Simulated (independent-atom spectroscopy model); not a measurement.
# Ho₂CN₂O₂: electron backscattering and penetration

Material: Ho₂CN₂O₂, density 6.833 g/cm³ (from a DFT-relaxed cell). Monte Carlo simulation with 6000 electron tracks, free-atom Dirac elastic cross sections and the Joy-Luo stopping power; no straggling, secondaries or channelling.

Beam tilt 60° from the normal.

```
beam (keV)  backscatter coefficient  mean exit energy / beam energy  depth holding 99 % of tracks (nm)  median deposition depth (nm)  radius holding 90 % of exits (nm)
         2                     0.50                            0.72                                 39                           8.7                                 24
         5                     0.54                            0.77                                150                            34                                 85
        15                     0.57                            0.80                                780                           200                                460
```

Run: 0.54 s of CPU time on 1 thread of Intel(R) Xeon(R) Processor @ 2.60GHz (shared host), peak memory 0.87 GiB.
